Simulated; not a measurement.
Consider the following.

SiBCN:
```
CELL_PARAMETERS angstrom
      1.41513     0.81703     4.64194
     -1.41513     0.81703     4.64194
      0.00000    -1.63406     4.64194
ATOMIC_POSITIONS crystal
  B  0.99432 0.99432 0.99432
  N  0.11874 0.11874 0.11874
  Si 0.50421 0.50421 0.50421
  C  0.63276 0.63276 0.63276
```

This is the PBEsol-relaxed structure.

Q: All from PBEsol in a plane-wave PAW code, unless another level is named. Estimate the highest zone-centre frequency (without LO–TO term).

A: 973 cm^-1.

Q: Give the Debye temperature from the elastic constants.

A: 1310 K.

Space group R3m. The start of the workflow was typed in or built on a structure type; neither database checked (COD, Materials Project) lists it. Its standing as an ambient phase is unchecked. The PBEsol relaxation kept the symmetry of its start; of distortions, only those at the zone centre were tested. The volume moved by -19 % from the start of the relaxation.

Potentials: the earlier of the program's two PAW sets. The files were generated under PBE; for other functionals the program regenerates the frozen cores, and for LDA and PBEsol the local potential too.
